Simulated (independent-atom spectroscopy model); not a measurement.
Simulated characterisation of TiFeH

Density 6.14 g/cm³ (from a DFT-relaxed cell); formula mass 105 g/mol; mass fractions Ti 45.7 %, Fe 53.3 %, H 1.0 %.

**Electron mean free paths.** Computed with TPP-2M (inelastic) and free-atom Dirac partial waves (elastic, transport); the effective attenuation length for overlayers is L = λ(1 − 0.738 ω) with albedo ω = λ/(λ + λ_tr). The TPP-2M gap parameter is set to 0, which shortens the paths if the solid is an insulator. Both formulas are extrapolated above 2 keV.

TPP-2M valence count per formula unit: 13; free-electron plasmon energy 25.1 eV.

```csv
energy (eV),inelastic λ (nm),elastic (nm),transport (nm),albedo,attenuation length (nm)
300,0.793,0.375,1.19,0.400,0.559
500,1.10,0.496,2.12,0.343,0.825
626,1.29,0.563,2.81,0.315,0.992
2000,3.12,1.12,14.0,0.182,2.70
5000,6.57,2.10,57.5,0.102,6.07
8000,9.73,2.98,124,0.073,9.20
9310,11.1,3.34,159,0.065,10.5
10000,11.7,3.53,178,0.062,11.2
```

**Core-loss edges.** Calculated core-loss signals from Born partial cross sections, each subshell integrated from its own tabulated edge; fine structure, white lines and giant resonances are missing. Listed are K, p, d and f edges from 35 to 3200 eV; where a pair is split by more than 0.35 of the window only the lower edge is given, and overlap of windows is ignored.

Conditions: 200 keV beam, collection semi-angle 10 mrad, window 200 eV.

```csv
edge (eV),assignment,relative intensity,cross section (b)
53,"Fe M2,3",100.0,45100
454,"Ti L2,3",21.0,9490
707,"Fe L2,3",8.2,3720
```

**Photoelectron survey.** Simulated survey. Each area is atoms × Dirac-Hartree-Slater cross section × dipole angular factor (unpolarised light) × TPP-2M mean free path, with flat transmission and tabulated elemental binding energies, so there are no chemical shifts. The TPP-2M gap parameter is set to 0, which shortens the paths if the solid is an insulator. Listed are full shells bound by more than 14 eV, with kinetic energy above 150 eV and area above 1 % of the strongest (a doublet is listed only if both partners pass the cuts on binding and kinetic energy, and then whole if its stronger partner passes 1 %); Auger lines and the 2s levels of N, O and F are left out, and shallow levels are bands in real solids.

Conditions: photon energy 1486.7 eV, 54.7° between source and analyser.

| binding energy (eV) | assignment | relative intensity |
| --- | --- | --- |
| 32.6 | Ti 3p | 12.3 |
| 52.7 | Fe 3p | 24.9 |
| 58.7 | Ti 3s | 7.1 |
| 91.3 | Fe 3s | 11.0 |
| 453.8 | Ti 2p3/2 | 59.8 |
| 460.2 | Ti 2p1/2 | 30.7 |
| 560.9 | Ti 2s | 35.5 |
| 706.8 | Fe 2p3/2 | 100.0 |
| 719.9 | Fe 2p1/2 | 51.2 |
| 844.6 | Fe 2s | 38.0 |

**Electron-excited X-ray lines.** Simulated for a thin foil from relativistic binary-encounter-Bethe cross sections with tabulated yields, Coster-Kronig feeding and branching; no absorption or detector response. Only a fixed set of main lines is modelled (Kα, Kβ; from Sc Lℓ, Lη, Lα, Lβ1-4,6,15, Lγ1-3; from Gd Mα and Mβ, which are rough), and Siegbahn partners within 80 eV are merged at their weighted mean. Lines under 0.5 % are left out.

Conditions: 120 keV beam, spectrum up to 20 keV.

Peaks as energy (keV) (assignment, relative intensity): 0.395 (Ti Lℓ, 9.7), 0.401 (Ti Lη, 3.4), 0.452 (Ti Lα1,2, 23.6), 0.458 (Ti Lβ1, 8.7), 0.529 (Ti Lβ3,4, 3.2), 0.615 (Fe Lℓ, 8.1), 0.628 (Fe Lη, 2.2), 0.705 (Fe Lα1,2, 76.6), 0.718 (Fe Lβ1, 21.9), 0.792 (Fe Lβ3,4, 4.3), 4.509 (Ti Kα1,2, 100.0), 4.932 (Ti Kβ1,3, 13.0), 6.400 (Fe Kα1,2, 96.0), 7.058 (Fe Kβ1,3, 12.9).
